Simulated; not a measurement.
**How far is this BeAu from the hull?**

The calculation used DFT PBE, scalar-relativistic, plane waves, PAW. Settings: cutoff 420 eV, Γ-centred meshes spaced at most about 0.3 Å⁻¹, and about 0.25 Å⁻¹ or finer for metals (2π included), Gaussian smearing. No spin polarisation.

The zero of energy is the elements' standard structures at the same level; no fitted shifts are applied.

These are static total energies at zero pressure. These runs have no spin–orbit coupling, which can matter for Au.

The competitors are the elements and 3 reference phases of this chemical system (from databases or known types: Be5Au, BeAu, BeAu2), relaxed at the same level; other known phases may be missing.

The candidate was reached from: SiC type (F-43m).

```cif
data_structure
_symmetry_space_group_name_H-M 'P 1'
_symmetry_Int_Tables_number 1
_cell_length_a 3.6833
_cell_length_b 3.6833
_cell_length_c 3.6833
_cell_angle_alpha 60.000
_cell_angle_beta 60.000
_cell_angle_gamma 60.000
_cell_volume 35.33
loop_
_atom_site_label
_atom_site_type_symbol
_atom_site_fract_x
_atom_site_fract_y
_atom_site_fract_z
_atom_site_occupancy
Be1 Be 0.25000 0.25000 0.25000 1
Au1 Au 0.00000 0.00000 0.00000 1
```

Question: Is it stable, and against what?

Answer: Not the lowest form: another structure of the same formula lies lower. Its formation energy is 0.295 eV/atom. The lowest competing phase at this composition is this:

```json
{"phase": "BeAu", "space group": "P2_13 (No. 198)", "source": "Materials Project", "share of atoms": "1.0000", "ΔE_f (eV/atom)": "-0.147"}
```

The candidate lies 0.44 eV/atom above this phase. The candidate matches no cell in the subsets of the Crystallography Open Database and the Materials Project at hand. A phase this far over the hull is unlikely to be made. It has the zinc blende type.
